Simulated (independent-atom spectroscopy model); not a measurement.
Simulated: angle-resolved photoelectron peak ratio of a uniform film on a substrate, with effective attenuation lengths from TPP-2M inelastic mean free paths (nominal band gaps) corrected for elastic scattering by the single-scattering albedo, Dirac-Hartree-Slater cross sections, magic-angle geometry in the dipole approximation. Angles are from the surface normal. Film B₄C (2.32 g/cm³) on SiO₂ (2.2 g/cm³), photon energy 5414.7 eV, peaks B 1s (film) and Si 1s (substrate).

Attenuation lengths: 9.60 nm for the film peak in the film, 6.94 nm for the substrate peak in the film and 8.08 nm in the substrate.

Task: The model is R = R∞·[1 − exp(−d/(L_f cos θ))]/exp(−d/(L_s cos θ)), with L_f and L_s the lengths of the film and substrate peaks in the film, and R∞ = 0.07965 the ratio of the two bulk signals. How thick is the film?

| emission angle (°) | film/substrate ratio |
| --- | --- |
| 0 | 0.320 |
| 10 | 0.331 |
| 20 | 0.369 |
| 30 | 0.448 |
| 40 | 0.612 |
| 45 | 0.762 |
| 50 | 1.01 |
| 55 | 1.44 |

Result: d = 12 nm. At normal emission 1 − exp(−d/L_f) = 0.714 and exp(−d/L_s) = 0.177, which gives R ≈ 0.320.
